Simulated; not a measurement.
A starting guess for BeSe:

```
CELL_PARAMETERS angstrom
      0.00000     2.56052     2.56052
      2.56052     0.00000     2.56052
      2.56052     2.56052     0.00000
ATOMIC_POSITIONS crystal
  Se 0.75000 0.75000 0.75000
  Be 0.00000 0.00000 0.00000
```

Question: What pressure does PBE (plane waves, PAW) find here?

Answer: 2.7 GPa.

Question: Cell and atoms are relaxed under the start's symmetry. What changes?

Answer: The volume grows by 3.3 % and the energy changes by -5 meV/atom; space group F-43m. Structure at the end of this first relaxation, on an 8×8×8 k-mesh:
```
CELL_PARAMETERS angstrom
      0.00000     2.58861     2.58861
      2.58861     0.00000     2.58861
      2.58861     2.58861     0.00000
ATOMIC_POSITIONS crystal
  Se 0.75000 0.75000 0.75000
  Be 0.00000 0.00000 0.00000
```

Symmetry was held in the PBE relaxation.

Potentials: the later of the program's two PAW sets.
